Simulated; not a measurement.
## AcHg2 (space group P6/mmm, from a cell of LaHg2)

Computed with an electronic-structure code (plane waves, PAW, 600 eV cutoff): PBE, scalar-relativistic, no spin polarisation, Γ-centred 8×8×10 mesh, 0.05 eV Gaussian smearing; PAW files: the program's generated set soft_2.

```cif
data_structure
_symmetry_space_group_name_H-M 'P 1'
_symmetry_Int_Tables_number 1
_cell_length_a 5.1518
_cell_length_b 5.1518
_cell_length_c 3.8502
_cell_angle_alpha 90.000
_cell_angle_beta 90.000
_cell_angle_gamma 120.000
_cell_volume 88.50
loop_
_atom_site_label
_atom_site_type_symbol
_atom_site_fract_x
_atom_site_fract_y
_atom_site_fract_z
_atom_site_occupancy
Ac1 Ac 0.00000 0.00000 0.00000 1
Hg1 Hg 0.33333 0.66667 0.49999 1
Hg2 Hg 0.66667 0.33333 0.50001 1
```

The start was a prototype's sites filled with these elements, not a measured cell.

Problem. Which orbitals carry the states at the Fermi level, and how many states are there?

Solution. Within 0.1 eV of it: Ac 6d 74 %, Ac 5f 14 % (shares among the projected shells, which hold 74 % of the states there; no valence p shell of Ac is among them). The density of states at the Fermi level is about 2.6 states/eV per cell, averaged over 0.3 eV.

Density of states (tetrahedra, averaged over 0.4 eV; states/eV per cell of 3 atoms; energy in eV from the Fermi level; projections on Löwdin-orthogonalised atomic orbitals, summed over sites):

```
    E  total  Ac 6d  Hg 5d  Ac 5f  Hg 6s  Ac 7s
-6.45    4.3    0.0    3.9    0.0    0.2    0.1
-6.05    0.6    0.0    0.2    0.0    0.3    0.1
-5.65    0.9    0.1    0.2    0.0    0.4    0.1
-5.25    1.7    0.3    0.3    0.0    0.9    0.1
-4.85    1.1    0.3    0.2    0.0    0.6    0.0
-4.45    0.8    0.2    0.1    0.0    0.4    0.0
-4.05    0.9    0.3    0.1    0.0    0.4    0.0
-3.65    0.8    0.2    0.1    0.0    0.4    0.0
-3.25    0.7    0.2    0.0    0.1    0.3    0.0
-2.85    0.5    0.2    0.0    0.0    0.2    0.0
-2.45    0.6    0.2    0.0    0.0    0.2    0.1
-2.05    0.5    0.2    0.0    0.0    0.1    0.1
-1.65    0.7    0.2    0.0    0.1    0.1    0.2
-1.25    1.7    0.8    0.0    0.1    0.1    0.4
-0.85    2.1    1.1    0.0    0.2    0.1    0.3
-0.45    1.5    0.8    0.0    0.1    0.1    0.1
-0.05    2.4    1.3    0.0    0.3    0.1    0.1
 0.35    2.5    1.6    0.1    0.2    0.1    0.1
 0.75    2.0    1.3    0.1    0.2    0.1    0.1
 1.15    1.0    0.5    0.0    0.1    0.1    0.1
 1.55    1.3    0.7    0.0    0.2    0.1    0.1
 1.95    2.7    1.4    0.1    0.4    0.2    0.2
 2.35    3.6    1.9    0.1    0.6    0.3    0.3
 2.75    3.3    1.7    0.1    0.7    0.2    0.2
 3.15    3.3    1.4    0.0    1.1    0.2    0.2
 3.55    2.6    0.7    0.0    1.3    0.1    0.1
 3.95    5.4    0.9    0.0    3.6    0.2    0.2
```

With 61 valence electrons in the calculation's cell and no magnetic order, the bands, two electrons each, can't all be full or empty: band theory demands a metal.

Spin–orbit coupling, which matters for such heavy elements, is left out.

The PBE single point behind this (3 atoms in its input) took 2.4 min of wall time on 2 threads (processor not recorded). The program was a development build.
